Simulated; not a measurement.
# KLaP2, settings compared

input.yaml:

```yaml
crystal:
  lattice:
    - [4.024112, 0.0, 0.0]
    - [-2.012056, 3.48499, 0.0]
    - [-2.012056, 1.161663, 6.782988]
  atoms:
    - { symbol: K, position: [0.0, 0.0, 0.0] }
    - { symbol: La, position: [0.5, 0.5, 0.5] }
    - { symbol: P, position: [0.24, 0.76, 0.72] }
    - { symbol: P, position: [0.76, 0.24, 0.28] }
  symmetry: { tolerance: 0.0003 }
kpoints:
  mp_grid: { grid: [5, 5, 5], shift: [0, 0, 0] }
magnetization:
  spin_polarized: false
scf:
  occupations: { method: fermi_dirac }
hamiltonian:
  pseudopotentials: { kind: paw }
  xc: pbe
basis:
  ecutwfc: 420
output:
  forces: true
  stress: true
  eigenvalues: true
relax:
  max_steps: 40
  cell: {}
```

Launch command:

```bash
dft run input.yaml --threads 1 --pin off --max-ram 2560MiB --backend cpu --events-out ev --progress --plain --runs-dir out
```

Origin of the cell: a known structure type with other elements, at an estimated volume, so it need not be a known compound.

The smearing width isn't typed, so it takes its default of 0.1 eV.

Output of this run (shortened):

```
SCF iter   1: F=—  HF=-9300.260060 eV  Δρ=2.67e-3  dr2=5.52e-3
SCF iter   2: F=—  HF=-9300.258952 eV  Δρ=1.50e-3  dr2=1.97e-3
SCF iter   3: F=—  HF=-9300.258887 eV  Δρ=2.33e-4  dr2=1.27e-4
SCF iter   4: F=—  HF=-9300.258898 eV  Δρ=7.79e-5  dr2=2.74e-5
SCF iter   5: F=—  HF=-9300.258913 eV  Δρ=2.64e-5  dr2=1.38e-6
SCF iter   6: F=—  HF=-9300.258913 eV  Δρ=7.84e-6  dr2=1.47e-7
SCF iter   7: F=-9300.258913 eV  HF=-9300.258913 eV  Δρ=2.61e-6  dr2=9.09e-9
relax step   1: F+E_penalty+E_count = -9300.258913 eV  Δ(F+E_penalty+E_count) = +0.000e0 eV  max|allowed force component| = 2.940e-1 eV/Å  Δτ_max = 0.0000 Å  P = +16.335 GPa  Ω = 95.125 Å³  ( […]
relax step   2: F+E_penalty+E_count = -9301.165414 eV  Δ(F+E_penalty+E_count) = -9.065e-1 eV  max|allowed force component| = 4.278e-1 eV/Å  Δτ_max = 0.0232 Å  P = +4.866 GPa  Ω = 109.712 Å³ […]
relax step   3: F+E_penalty+E_count = -9301.411561 eV  Δ(F+E_penalty+E_count) = -2.461e-1 eV  max|allowed force component| = 1.720e-1 eV/Å  Δτ_max = 0.0973 Å  P = +1.415 GPa  Ω = 119.464 Å³ […]
relax step   4: F+E_penalty+E_count = -9301.449755 eV  Δ(F+E_penalty+E_count) = -3.819e-2 eV  max|allowed force component| = 3.133e-2 eV/Å  Δτ_max = 0.0547 Å  P = +0.272 GPa  Ω = 124.381 Å³ […]
relax step   5: F+E_penalty+E_count = -9301.451333 eV  Δ(F+E_penalty+E_count) = -1.578e-3 eV  max|allowed force component| = 2.321e-3 eV/Å  Δτ_max = 0.0130 Å  P = +0.027 GPa  Ω = 125.590 Å³ […]
relax step   6: F+E_penalty+E_count = -9301.466007 eV  Δ(F+E_penalty+E_count) = -1.467e-2 eV  max|allowed force component| = 2.491e-3 eV/Å  Δτ_max = 0.0000 Å  P = +0.231 GPa  Ω = 125.590 Å³  stress off target by 2.64e-1 GPa […]
relax step   7: F+E_penalty+E_count = -9301.466739 eV  Δ(F+E_penalty+E_count) = -7.312e-4 eV  max|allowed force component| = 8.446e-4 eV/Å  Δτ_max = 0.0062 Å  P = +0.024 GPa  Ω = 126.514 Å³ […]
relax step   8: F+E_penalty+E_count = -9301.466778 eV  Δ(F+E_penalty+E_count) = -3.890e-5 eV  max|allowed force component| = 8.375e-4 eV/Å  Δτ_max = 0.0000 Å  P = +0.024 GPa  Ω = 126.514 Å³  stress off target by 3.50e-2 GPa […]
SCF 8 converged in 5 iterations: F = -9301.466778 eV  dr2 = 3.24e-11
basis re-selected at this cell: Δ(F+E_penalty+E_count) = -3.890e-5 eV, ΔP = -0.000 GPa vs the last step (what re-selecting the basis moved, of the pressure what is left beyond the Pulay corre […]
SCF converged after 5 iterations
Free energy (F): -9301.466778 eV
Harris-Foulkes:  -9301.466778 eV  (|F-HF|=1.82e-11)
Internal energy: -9301.308047 eV  (E = F + TS)
E sigma→0 (E₀):  -9301.387412 eV
Entropy (-TS):   -0.158731 eV (-39.683 meV/atom)
Fermi energy:    5.108207 eV
--- Per-component energies (eV) ---
  E_band       = -181.729749
  E_kinetic    = 582.807047
  E_local      = -1209.795012  (includes V_loc(G=0)·N_el)
  E_nonlocal   = 176.293464
  E_hartree    = 403.722823
  E_xc         = -395.224014
  E_vxc        = -430.849189  (∫ρ·V_xc dr)
  E_paw        = -7337.024481  (= ΣΔE_a)
  E_vpaw       = -107.631584  (= ΣTr[D̂ρ^β])
  E_aug_tail   = 0.000003  (compensation charges beyond the density's cutoff)
  E_ewald      = -1522.087877
  E_smearing   = -0.158731  (= −TS)
  Σ components = -9301.466778   (vs F -9301.466778, Δ=0.00e0)
--- Forces (eV/Å), atoms counted from 1 ---
  atom   1  K     -0.000000     0.000000     0.000000
  atom   2  La    -0.000000     0.000000     0.000000
  atom   3  P      0.000000    -0.000000     0.000838
  atom   4  P     -0.000000     0.000000    -0.000838
  max |Σ_I F_I| component: 1.85e-17 eV/Å
--- Stress (GPa, compression-positive) ---
        0.018426       0.000000      -0.000000
       -0.000000       0.018426      -0.000000
        0.000000      -0.000000       0.035023
  P = ⅓ Tr σ = 0.0240 GPa (0.240 kbar)
--- Relaxed structure (6 steps of the walk, 6 accepted, 2 SCFs on fresh bases) ---
  F+E_penalty+E_count = -9301.466778 eV   max|allowed force component| = 8.375e-4 eV/Å   (the final SCF, on the basis selected at the relaxed cell)
  cell:  # Å, volume = 126.5137 Å³
    - [4.393056, 0.0, 0.0]
    - [-2.196528, 3.804498, 9.348e-8]
    - [-2.196528, 1.268166, 7.569612]
  atoms:
    - { symbol: K, position: [0.0, 0.0, 0.0] }
    - { symbol: La, position: [0.5, 0.5, 0.500000] }
    - { symbol: P, position: [0.232732, 0.767268, 0.698195] }
    - { symbol: P, position: [0.767268, 0.232732, 0.301805] }
```

The same input was run again with these changes:

1. `scf.mixing.preconditioner` default → ldos
2. `scf.mixing.preconditioner` default → local_kerker; `scf.initial_density.chi_scale` default → 0.0; `crystal.symmetry` { tolerance: 0.0003 } → { detect: false }
3. `basis.ecutwfc` 420 → "29.4 Ry"; `scf.algorithm` default → direct_min; `scf.lower_state_search` default → "off"
4. `magnetization` { spin_polarized: false } → { spin_polarized: true, spin_orbit: true }; `hamiltonian.pseudopotentials` { kind: paw } → { kind: nc }; `scf.max_iter` default → 60; typed moments: none

| run | end | SCF iterations | volume (Å³/atom) | max force component (eV/Å) | moment (μB) | ΔE(σ→0) (meV/atom) |
| --- | --- | --- | --- | --- | --- | --- |
| base | converged | 47 | 31.63 | 0.001 | – | 0 |
| 1 | converged | 47 | 31.63 | 0.001 | – | 0.00 |
| 2 | converged | 54 | 31.65 | 0.000 | – | -0.01 |
| 3 | converged | 54 | 31.65 | 0.001 | – | 0.17 |
| 4 | input refused | 0 | – | – | – | – |

Energies are compared only where functional, datasets, charge and starting cell are the same.

Caveats of the base run: no spin-orbit coupling, though heavy elements are present; the k mesh is coarse if the cell is a metal; the relaxation held the start's symmetry, so the end may be a saddle point.

Run 2: the displaced walk ended near the symmetry of the start; the program displaced the start to leave a saddle point.
Run 3: the cutoff lies below the datasets' advice.

The base run ran for 27 s on 1 thread of Arm Neoverse V1, with other jobs on the host, peak memory 0.39 GiB, from the program's own first density.
